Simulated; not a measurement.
How far is this BaZn2 from the hull?

All numbers below come from an electronic-structure code, DFT PBE, scalar-relativistic, plane waves, PAW. Settings: cutoff 420 eV, Γ-centred meshes spaced at most about 0.3 Å⁻¹, and about 0.25 Å⁻¹ or finer for metals (2π included), Gaussian smearing. No spin polarisation.

The zero of energy is the elements' standard structures at the same level; no fitted shifts are applied.

Temperature and zero-point effects are left out.

The competitors are the elements and 5 reference phases of this chemical system (from databases or known types: Ba2Zn, BaZn, BaZn13, BaZn2, BaZn5), relaxed at the same level; other known phases may be missing.

The candidate was reached from: CaRh2 type (Fd-3m).

```
Ba Zn
1.0
     0.00000    4.26457    4.26457
     4.26457    0.00000    4.26457
     4.26457    4.26457    0.00000
Ba Zn
2 4
Direct
  0.75000 0.75000 0.75000
  0.50000 0.50000 0.50000
  0.12500 0.12500 0.12500
  0.62500 0.12500 0.12500
  0.12500 0.62500 0.12500
  0.12500 0.12500 0.62500
```

**Question.** Where does it stand against these competitors?

**Answer.** Not the lowest form: another structure of the same formula lies lower. Its formation energy is -0.116 eV/atom. The lowest competing phase at this composition is this:

```
phase    space group             source  share of atoms  ΔE_f (eV/atom)
BaZn2  C2/c (No. 15)  Materials Project          1.0000          -0.206
```

The candidate lies 90 meV/atom above this phase. The candidate matches no cell in the subsets of the Crystallography Open Database and the Materials Project at hand. It is metastable at best. Checks: no imaginary mode at Γ (other wave vectors untested). It has the cubic Laves (C15) type.
